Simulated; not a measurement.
Data:

CoAgO₂:
Space group P6₃/mmc (No. 194); a = 2.8107 Å, b = 2.8107 Å, c = 12.0973 Å, α = 90.00°, β = 90.00°, γ = 120.00°

```csv
atom,site,symmetry,x,y,z
Co,2a,-3m.,0.0000,0.0000,0.0000
Ag,2c,-6m2,0.3333,0.6667,0.2500
O,4f,3m.,0.3333,0.6667,0.0775
```

This is the LDA-relaxed structure.

Q: All from plane-wave PAW LDA, unless another level is named. Estimate the Born charges (a third of the trace).

A: Co +1.76, Ag +1.18, O -1.47 e.

Q: What about the static dielectric constant ε0 (ions relaxed, cell fixed)?

A: 20.1 (xx = yy), 24.5 (zz).

Q: Next, the electronic dielectric constant ε∞ (DFPT)?

A: 18.0 (xx = yy), 23.3 (zz).

Space group P6_3/mmc. The workflow started from a Materials Project entry (that database holds measured and hypothetical structures alike); the Crystallography Open Database copy checked does not list it. Whether it is the stable phase at ambient conditions was not checked. Symmetry was held in the LDA relaxation; phonons on a q-mesh show no instability. No spin polarisation was allowed. No Hubbard U is applied. Scalar-relativistic: spin–orbit coupling is off unless named, which matters more the heavier the elements.

Potentials: the later of the program's two PAW sets.
